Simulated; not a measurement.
Input, command and steps of a relaxation.

```yaml
crystal:
  lattice:
    - [3.1062007529, 0.0, 0.0]
    - [0.0, 3.1062007529, 0.0]
    - [0.0, 0.0, 4.0713417012]
  atoms:
    - { symbol: In, position: [0.5, 0.5, 0.5] }
    - { symbol: Os, position: [0.0, 0.0, 0.0] }
basis:
  ecutwfc: 420
kpoints:
  mp_grid: { grid: [6, 6, 4] }
hamiltonian:
  xc: pbe
scf:
  occupations: { method: gaussian, width: 0.1 }
  lower_state_search: "off"
output:
  forces: true
  stress: true
  eigenvalues: true
relax:
  adjacent_minimum: "off"
  f_tol: 0.04
  max_steps: 70
  cell: { stress_tol: 0.4 }
```

```bash
dft run input.yaml --threads 1 --pin off --max-ram 2560MiB --backend cpu --events-out ev --progress --plain --runs-dir out
```

Level of theory: DFT PBE, scalar-relativistic, plane waves, PAW.

Of 10 frames 10 are shown, positions in Å and forces in eV/Å; the SCF threshold varies from step to step. Steps run on the plane waves of an earlier cell, with a Pulay correction in the pressure. The basis is chosen afresh for the last frame, the zero of the energies, and at times for earlier ones too; energy and pressure step there, also at an unchanged geometry.

```xyz
2
Lattice="3.1062 0.0000 0.0000 0.0000 3.1062 0.0000 0.0000 0.0000 4.0713" Properties=species:S:1:pos:R:3:forces:R:3 pbc="T T T" step=1 free_energy_over_end_meV_per_atom=274.16 pressure_GPa=-16.63
In    1.5531    1.5531    2.0357    0.0000    0.0000    0.0000
Os    0.0000    0.0000    0.0000    0.0000    0.0000    0.0000
2
Lattice="2.9610 0.0000 0.0000 0.0000 2.9610 0.0000 0.0000 0.0000 3.8729" Properties=species:S:1:pos:R:3:forces:R:3 pbc="T T T" step=2 free_energy_over_end_meV_per_atom=139.21 pressure_GPa=3.70
In    1.4805    1.4805    1.9364    0.0000    0.0000    0.0000
Os    0.0000    0.0000    0.0000    0.0000    0.0000    0.0000
2
Lattice="2.9991 0.0000 0.0000 0.0000 2.9991 0.0000 0.0000 0.0000 3.8677" Properties=species:S:1:pos:R:3:forces:R:3 pbc="T T T" step=3 free_energy_over_end_meV_per_atom=133.85 pressure_GPa=-0.94
In    1.4995    1.4995    1.9338    0.0000    0.0000    0.0000
Os    0.0000    0.0000    0.0000    0.0000    0.0000    0.0000
2
Lattice="3.0210 0.0000 0.0000 0.0000 3.0210 0.0000 0.0000 0.0000 3.8092" Properties=species:S:1:pos:R:3:forces:R:3 pbc="T T T" step=4 free_energy_over_end_meV_per_atom=129.66 pressure_GPa=-0.94
In    1.5105    1.5105    1.9046    0.0000    0.0000    0.0000
Os    0.0000    0.0000    0.0000    0.0000    0.0000    0.0000
2
Lattice="3.0836 0.0000 0.0000 0.0000 3.0836 0.0000 0.0000 0.0000 3.6213" Properties=species:S:1:pos:R:3:forces:R:3 pbc="T T T" step=5 free_energy_over_end_meV_per_atom=95.23 pressure_GPa=0.10
In    1.5418    1.5418    1.8107    0.0000    0.0000    0.0000
Os    0.0000    0.0000    0.0000    0.0000    0.0000    0.0000
2
Lattice="3.1738 0.0000 0.0000 0.0000 3.1738 0.0000 0.0000 0.0000 3.4234" Properties=species:S:1:pos:R:3:forces:R:3 pbc="T T T" step=6 free_energy_over_end_meV_per_atom=31.10 pressure_GPa=-1.11
In    1.5869    1.5869    1.7117    0.0000    0.0000    0.0000
Os    0.0000    0.0000    0.0000    0.0000    0.0000    0.0000
2
Lattice="3.2463 0.0000 0.0000 0.0000 3.2463 0.0000 0.0000 0.0000 3.2200" Properties=species:S:1:pos:R:3:forces:R:3 pbc="T T T" step=7 free_energy_over_end_meV_per_atom=2.47 pressure_GPa=1.53
In    1.6232    1.6232    1.6100    0.0000    0.0000    0.0000
Os    0.0000    0.0000    0.0000    0.0000    0.0000    0.0000
2
Lattice="3.2789 0.0000 0.0000 0.0000 3.2789 0.0000 0.0000 0.0000 3.1742" Properties=species:S:1:pos:R:3:forces:R:3 pbc="T T T" step=8 free_energy_over_end_meV_per_atom=-0.19 pressure_GPa=0.44
In    1.6395    1.6395    1.5871    0.0000    0.0000    0.0000
Os    0.0000    0.0000    0.0000    0.0000    0.0000    0.0000
2
Lattice="3.2886 0.0000 0.0000 0.0000 3.2886 0.0000 0.0000 0.0000 3.1627" Properties=species:S:1:pos:R:3:forces:R:3 pbc="T T T" step=9 free_energy_over_end_meV_per_atom=-0.31 pressure_GPa=0.02
In    1.6443    1.6443    1.5814    0.0000    0.0000    0.0000
Os    0.0000    0.0000    0.0000    0.0000    0.0000    0.0000
2
Lattice="3.2886 0.0000 0.0000 0.0000 3.2886 0.0000 0.0000 0.0000 3.1627" Properties=species:S:1:pos:R:3:forces:R:3 pbc="T T T" step=10 free_energy_over_end_meV_per_atom=0.00 pressure_GPa=0.03
In    1.6443    1.6443    1.5814    0.0000    0.0000    0.0000
Os    0.0000    0.0000    0.0000    0.0000    0.0000    0.0000
```

The start puts this composition into another compound's structure type, which needn't suit it. At the end the space group is P4/mmm (tolerance 0.05 Å).

It took 23 s on 1 thread of Intel(R) Xeon(R) Platinum 8259CL CPU @ 2.50GHz (Skylake/Cascade Lake), on a shared host, peak memory 0.39 GiB.

The k mesh is coarse. Spin–orbit coupling is left out, which can shift energies with elements as heavy as these.